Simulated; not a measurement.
Te2Pt:
```
CELL_PARAMETERS angstrom
      1.98003     1.14317     5.72364
     -1.98003     1.14317     5.72364
      0.00000    -2.28634     5.72364
ATOMIC_POSITIONS crystal
  Pt 0.00000 0.00000 0.00000
  Te 0.25052 0.25052 0.25052
  Te 0.74948 0.74948 0.74948
```

Relaxed with PBE+D3(BJ). Special points in fractions of this cell's reciprocal vectors: Γ (0.000, 0.000, 0.000); T (0.500, 0.500, 0.500); H2 (0.807, 0.193, 0.500); H0 (0.500, -0.193, 0.193); L (0.500, 0.000, 0.000); S0 (0.347, -0.347, 0.000); S2 (0.653, 0.000, 0.347); F (0.500, 0.000, 0.500).

Question: List the band energies nearest the Fermi level at these points for the unnamed program at the PBE+D3(BJ) level (PAW).

Answer: In eV from the Fermi level; about four levels below and three above (degenerate sets whole), none deeper than 8.9 eV; points with the same levels are listed once.

```json
[
 {"k": "Γ", "below": "-3.62 -3.62 -2.53 -0.06 -0.06", "above": "1.04 1.74 1.74"},
 {"k": "T", "below": "-2.30 -1.71 -0.60 -0.60", "above": "2.24 2.24 4.31"},
 {"k": "H2", "below": "-3.36 -2.88 -2.03 -1.55", "above": "0.33 1.20 4.33"},
 {"k": "L", "below": "-3.11 -2.83 -2.63 -2.06", "above": "0.74 1.02 4.01"},
 {"k": "S0", "below": "-3.36 -2.96 -2.07 -1.54", "above": "0.21 1.20 4.20"},
 {"k": "F", "below": "-3.21 -2.95 -2.67 -1.32", "above": "1.87 2.35 2.46"}
]
```

Space group R-3m. The cell is a constructed one: a structure type filled with these elements; neither database checked (COD, Materials Project) lists it. COD files the formula under space group No. 164, so this cell is another polymorph or a model. Whether it is the stable phase at ambient conditions was not checked. The PBE+D3(BJ) relaxation kept the symmetry of its start; whether a distortion lowers the energy is not shown. No spin polarisation was allowed. Spin–orbit coupling is left out wherever it is not named.

Potentials: the earlier of the program's two PAW sets.
